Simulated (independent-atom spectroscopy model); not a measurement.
**X-ray reflectivity of TiO₂ / Nb / La / SiC**

Calculated: specular X-ray reflectivity by Parratt recursion with Névot-Croce roughness and Henke factors; no beam divergence or background; θ is the grazing angle of incidence, not 2θ. Photon energy 8047.8 eV; layers from the top.

```tsv
layer	density (g/cm³)	thickness (nm)	roughness of its top (nm)
TiO₂	3.6	8.68	0.81
Nb	7.68	4.39	0.75
La	5.84	2.26	0.75
SiC	3.21	substrate	0.45
```

```
θ (°)  log₁₀ R
  0.1    -0.02
 0.15    -0.03
  0.2    -0.04
 0.25    -0.08
  0.3    -0.23
 0.35    -0.59
  0.4    -1.25
 0.45    -1.41
  0.5    -1.31
 0.55    -1.39
  0.6    -1.64
 0.65    -2.08
  0.7    -2.80
 0.75    -4.16
  0.8    -3.73
 0.85    -3.59
  0.9    -3.79
 0.95    -3.80
    1    -3.59
 1.05    -3.50
  1.1    -3.58
 1.15    -3.84
  1.2    -4.32
 1.25    -5.24
  1.3    -6.56
 1.35    -5.54
  1.4    -5.45
 1.45    -5.18
  1.5    -4.84
 1.55    -4.67
  1.6    -4.66
 1.65    -4.79
  1.7    -5.07
 1.75    -5.40
  1.8    -5.50
 1.85    -5.43
  1.9    -5.46
 1.95    -5.68
    2    -6.15
 2.05    -6.75
```

The reflectivity stays below one half from 0.35° on. Away from its ends the grid shows 5 minima deeper than 0.02 in log₁₀ R, and log₁₀ R is -6.7 at 2.05°.
